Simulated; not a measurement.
InS:
```xyz
8
Lattice="4.3773 0.0000 0.0000 0.0000 10.6807 0.0000 0.0000 0.0000 3.9504" Properties=species:S:1:pos:R:3 pbc="T T T"
In     1.6631     6.6233     1.9752
In     2.7142     4.0575     1.9752
In     3.8518     9.3978     0.0000
In     0.5256     1.2829     0.0000
S      2.2330     9.0746     1.9752
S      2.1443     1.6061     1.9752
S      0.0444     6.9465     0.0000
S      4.3330     3.7342     0.0000
```

Relaxed with PBEsol. Special points in fractions of this cell's reciprocal vectors: Γ (0.000, 0.000, 0.000); X (0.500, 0.000, 0.000); S (0.500, 0.500, 0.000); Y (0.000, 0.500, 0.000); Z (0.000, 0.000, 0.500); U (0.500, 0.000, 0.500); R (0.500, 0.500, 0.500); T (0.000, 0.500, 0.500).

Problem. List the band energies nearest the valence-band maximum at these points for PBEsol with spin–orbit coupling (plane waves, PAW).

Solution. In eV from the valence-band maximum; about four levels below and three above (degenerate sets whole), none deeper than 8.9 eV; points with the same levels are listed once.

```json
[
 {"k": "Γ", "below": "-1.25 -1.25 -0.75 -0.75", "above": "1.18 1.18 2.44 2.44"},
 {"k": "X", "below": "-0.46 -0.46 -0.46 -0.46", "above": "1.83 1.83 1.83 1.83"},
 {"k": "S", "below": "-0.29 -0.29 -0.29 -0.29", "above": "1.73 1.73 1.73 1.73"},
 {"k": "Y", "below": "-1.23 -1.23 -1.23 -1.23", "above": "1.21 1.21 1.21 1.21"},
 {"k": "Z", "below": "-1.01 -1.01 -1.01 -1.01", "above": "1.97 1.97 1.97 1.97"},
 {"k": "U", "below": "-2.03 -2.03 -1.96 -1.96", "above": "2.07 2.07 2.09 2.09"},
 {"k": "R", "below": "-1.20 -1.20 -1.20 -1.20", "above": "1.09 1.09 1.09 1.09"},
 {"k": "T", "below": "-0.98 -0.98 -0.93 -0.93", "above": "1.90 1.90 1.91 1.91"}
]
```

Space group Pnnm. The workflow started from a Materials Project entry (that database holds measured and hypothetical structures alike); the Crystallography Open Database files this formula in space group No. 58, but the cells were not matched. Its standing as an ambient phase is unchecked. The PBEsol relaxation kept the symmetry of its start; its stability against distortions is not shown here.

Potentials: the later of the program's two PAW sets.
